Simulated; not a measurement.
PbI$_{2}$ in space group P3m1 (No. 156; Pearson symbol hP9) at seven volumes, LDA (plane waves, PAW), shape and atoms relaxed at each. One row is withheld.

| V (Å³/atom) | P (GPa) | gap on the k-mesh (eV) |
|---|---|---|
| 35.674 | 2.23 | 1.72 |
| 36.850 | 1.32 | 1.78 |
| 38.026 | ? | ? |
| 39.202 | 0.00 | 1.91 |
| 40.378 | -0.43 | 1.99 |
| 41.554 | -0.69 | 2.06 |
| 42.731 | -0.86 | 2.14 |

**Question.** Fit the shown pressures and predict the withheld one.

**Answer.** P = (3/2)B₀(x^(7/2) − x^(5/2))[1 + (3/4)(B′ − 4)(x − 1)] with x = (V₀/V)^(2/3). Least squares on the six rows gives V₀ = 39.202 Å³/atom, B₀ = 15.6 GPa, B′ = 9.42. At V = 38.026, x = 1.0205 and P = 0.55 GPa. The run itself gave 0.58 GPa.

**Question.** Do the same for the gap.

**Answer.** A parabola in y = ln(V/V₀) gives E_g = 1.91 + (2.4)y + (3)y² eV; at y = -0.0305 that is 1.84 eV. The run gave 1.85 eV.

The first step of the workflow began from a Materials Project structure, measured or hypothetical; the Crystallography Open Database files this formula in space group No. 156, but the cells were not matched. It is not the phase usual at ambient conditions (space group No. 164). Symmetry was held in the LDA relaxation; its stability against distortions is not shown here. A crystal of weakly bound layers computed without a dispersion correction: the cell and the soft elastic constants depend strongly on that. Scalar-relativistic: spin–orbit coupling is off unless named, which matters more the heavier the elements.

Potentials: the later of the program's two PAW sets.
